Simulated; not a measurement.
Nb₂CH₂N₂:
```
CELL_PARAMETERS angstrom
      3.16882     0.00000     0.00000
     -1.58441     2.74428     0.00000
      0.00000     0.00000    40.00000
ATOMIC_POSITIONS crystal
  Nb 0.66667 0.33333 0.46913
  C  0.00000 0.00000 0.50000
  Nb 0.33333 0.66667 0.53087
  N  0.66667 0.33333 0.56046
  N  0.33333 0.66667 0.43954
  H  0.66667 0.33333 0.58601
  H  0.33333 0.66667 0.41399
```
The layer is periodic in x and y and isolated along z.

Relaxed with PBE. Special points in fractions of this cell's reciprocal vectors: Γ (0.000, 0.000, 0.000); M (0.500, 0.000, 0.000); K (0.333, 0.333, 0.000).

### Question
List the band energies nearest the Fermi level at these points for PBE with spin–orbit coupling (plane waves, PAW).

### Answer
In eV from the Fermi level; about four levels below and three above (degenerate sets whole), none deeper than 8.9 eV; points with the same levels are listed once.

```json
[
 {"k": "Γ", "below": "-0.47 -0.47 -0.36 -0.36", "above": "1.56 1.56 1.57 1.57"},
 {"k": "M", "below": "-2.27 -2.27 -1.69 -1.69", "above": "1.26 1.26 2.23 2.23"},
 {"k": "K", "below": "-2.91 -2.91 -2.89 -2.89", "above": "1.02 1.02 1.04 1.04"}
]
```

Space group P-3m1. The layer was typed in or built on a layer type; whether it exists free-standing was not checked. The PBE relaxation kept the symmetry of its start; its stability against distortions is not shown here. No spin polarisation was allowed.

Potentials: the later of the program's two PAW sets.
